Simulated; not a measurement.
InMo$_{2}$C:
```
InMo2C
1.0
    3.09075     0.00000     0.00000
   -1.54537     2.67667     0.00000
    0.00000     0.00000    13.87436
In Mo C
2 4 2
Direct
  0.33333   0.66667   0.75000
  0.66667   0.33333   0.25000
  0.33333   0.66667   0.08063
  0.66667   0.33333   0.58063
  0.66667   0.33333   0.91937
  0.33333   0.66667   0.41937
  0.00000   0.00000   0.00000
  0.00000   0.00000   0.50000
```

Relaxed with PBEsol. Special points in fractions of this cell's reciprocal vectors: Γ (0.000, 0.000, 0.000); M (0.500, 0.000, 0.000); K (0.333, 0.333, 0.000); A (0.000, 0.000, 0.500); L (0.500, 0.000, 0.500); H (0.333, 0.333, 0.500).

Q: List the band energies nearest the Fermi level at these points for the unnamed program at the PBEsol level (PAW).

A: In eV from the Fermi level; about four levels below and three above (degenerate sets whole), none deeper than 8.9 eV; points with the same levels are listed once.

| k | below | above |
|---|---|---|
| Γ | -0.26 -0.26 -0.16 -0.16 | 1.07 1.07 1.09 1.09 |
| M | -3.91 -3.37 -2.18 -2.12 | 0.52 0.53 0.82 |
| K | -1.89 -1.89 -0.62 -0.23 -0.23 | 0.40 0.40 0.99 |
| A | -0.21 -0.21 -0.21 -0.21 | 1.08 1.08 1.08 1.08 |
| L | -3.67 -3.67 -2.14 -2.14 | 0.68 0.68 0.69 0.69 |
| H | -1.42 -1.42 -0.44 -0.44 | 0.92 0.92 1.05 1.05 |

Space group P6_3/mmc. The start of the workflow was typed in or built on a structure type; neither database checked (COD, Materials Project) lists it. Its standing as an ambient phase is unchecked. Symmetry was held in the PBEsol relaxation; whether a distortion lowers the energy is not shown. No spin polarisation was allowed. Spin–orbit coupling is left out wherever it is not named.

Potentials: the earlier of the program's two PAW sets. The files were generated under PBE; for other functionals the program regenerates the frozen cores, and for LDA and PBEsol the local potential too.
